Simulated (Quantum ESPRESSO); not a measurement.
InCl3: field gradients at the nuclei

```
InCl3
1.0
    9.58868     0.00000     0.00000
   -4.79434     8.30404     0.00000
    0.00000     0.00000     3.41145
In Cl
2 6
Direct
  0.66667   0.33333   0.25000
  0.33333   0.66667   0.75000
  0.78184   0.21816   0.75000
  0.21816   0.78184   0.25000
  0.56368   0.78184   0.25000
  0.43632   0.21816   0.75000
  0.78184   0.56368   0.75000
  0.21816   0.43632   0.25000
```
The geometry is a computed Materials Project entry, not a measured one. It is InCl3 in P6₃/mmc; whether this form has been observed was not checked. Stability against distortions was not tested. Forces on the atoms reach 0.19 eV/Å at this level. The layers lie 3.6 Å apart; this gap hangs on dispersion, and neither it nor the stacking was checked against the measured crystal.

Principal values are ordered |Vxx| ≤ |Vyy| ≤ |Vzz|, η = (Vxx − Vyy)/Vzz, and C_Q = eQVzz/h is given by its size. Cores are frozen. Against all-electron runs on small test molecules, this scheme's |Vzz| missed by −17 % on In, −3 to −9 % on Cl. Spin–orbit coupling is left out, a limit on In. The structure is static (0 K, no zero-point motion).

Quadrupole moments taken as inputs (sizes, barn, from the tables of PySCF and pymatgen): ¹¹⁵In 0.77, ³⁵Cl 0.0817.

Task: What do the calculations give at each independent site (field gradients by PBE PAW (JTH datasets; density from pw.x of a modified build of Quantum ESPRESSO, gradients reconstructed from it by a script), 25 Ha, k-mesh 3×3×7 through Γ)?

Result: 
| site | site symmetry | Vzz (a.u.) | η_Q | ∣C_Q∣ (MHz) |
|---|---|---|---|---|
| In (atoms 1, 2) | -6m2 | -0.686 | 0.00 | 124 (¹¹⁵In) |
| Cl (atoms 3, 4, 5, 6, 7, 8) | mm2 | -1.344 | 0.32 | 25.8 (³⁵Cl) |
